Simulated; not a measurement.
**C structure problem**

Space group Fm-3m (No. 225); a = 3.0102 Å, b = 3.0102 Å, c = 3.0102 Å, α = 90.00°, β = 90.00°, γ = 90.00°

| atom | site | symmetry | x | y | z |
|---|---|---|---|---|---|
| C | 4a | m-3m | 0.0000 | 0.0000 | 0.0000 |

### Question
Compute the powder pattern for Cu Kα1 radiation (λ = 1.54056 Å).

### Answer
Simulated powder pattern, Cu Kα1, λ = 1.54056 Å (kinematic, ideal powder, no thermal factors, no anomalous dispersion; the 30 strongest lines at most, above 1 %, up to 2θ = 90°):

```csv
2θ (°),d (Å),I/Imax (%),hkl
52.62,1.738,100,(111)
61.57,1.505,40,(200)
```

The structure was relaxed: LDA, not spin-polarised, no dispersion term. The cell is a decorated prototype, which may or may not be a known phase. By spglib and pymatgen, symprec 0.01 Å.
